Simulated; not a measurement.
Be₄H in space group P-3m1 (No. 164; Be on 2d, Be on 2d, H on 1b) under volume change, plane-wave PAW LDA, shape and atoms relaxed at each volume.

| V (Å³/atom) | E − E(relaxed) (meV/atom) | P (GPa) |
|---|---|---|
| 6.293 | 24.0 | 13.22 |
| 6.500 | 10.2 | 8.23 |
| 6.708 | 2.4 | 3.85 |
| 6.915 | 0.0 | 0.00 |
| 7.123 | 2.2 | -3.39 |
| 7.330 | 8.6 | -6.37 |
| 7.537 | 18.6 | -8.99 |

Question: What does a third-order Birch–Murnaghan fit give for V₀, B₀ and B′?

Answer: V₀ = 6.91 Å³/atom, B₀ = 120 GPa, B′ = 3.3.

The start of the workflow was typed in or built on a structure type; neither database checked (COD, Materials Project) lists it. Its standing as an ambient phase is unchecked. Symmetry was held in the LDA relaxation. At this level the phase is dynamically unstable (imaginary phonons). Its formation energy is positive at this level, so the cell may be metastable or incomplete. A crystal of weakly bound units computed without a dispersion correction: the cell and the soft elastic constants depend strongly on that.

Potentials: the earlier of the program's two PAW sets. The files were generated under PBE; for other functionals the program regenerates the frozen cores, and for LDA and PBEsol the local potential too.
